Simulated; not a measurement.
MgZn3O4:
Space group P6₃mc (No. 186); a = 6.487 Å, b = 6.487 Å, c = 5.187 Å, α = 90.00°, β = 90.00°, γ = 120.00°

| atom | site | symmetry | x | y | z |
|---|---|---|---|---|---|
| Mg | 2b | 3m. | 0.6667 | 0.3333 | 0.0012 |
| O | 2b | 3m. | 0.6667 | 0.3333 | 0.3821 |
| Zn | 6c | .m. | 0.1658 | 0.3315 | 0.0010 |
| O | 6c | .m. | 0.1674 | 0.3347 | 0.3832 |

Relaxed at zero pressure with r²SCAN (plane waves, PAW).

Problem. The volume is lowered by 3 % and shape and atoms relax at that volume. What pressure results, and how do the axes share the change?

Solution. 4.6 GPa; a -1.0 %, b -1.0 %, c -1.1 %; the energy rises by 5 meV/atom.

Problem. The gap sampled on the k-mesh is 1.94 eV before. And after?

Solution. 2.01 eV.

Problem. Give the new structure.

Solution. 
Space group P6₃mc (No. 186); a = b = 6.424 Å, c = 5.130 Å, α = β = 90.00°, γ = 120.00°

```csv
atom,site,symmetry,x,y,z
Mg,2b,3m.,0.6667,0.3333,0.0011
O,2b,3m.,0.6667,0.3333,0.3818
Zn,6c,.m.,0.1658,0.3317,0.0008
O,6c,.m.,0.1675,0.3351,0.3836
```

The phase is kept; no other phase was compared at this pressure.

Space group P6_3mc. The start of the workflow was typed in or built on a structure type; neither database checked (COD, Materials Project) lists it. Whether it is the stable phase at ambient conditions was not checked. Symmetry was held in the r²SCAN relaxation; whether a distortion lowers the energy is not shown.

Potentials: the earlier of the program's two PAW sets. The files were generated under PBE; for other functionals the program regenerates the frozen cores, and for LDA and PBEsol the local potential too.
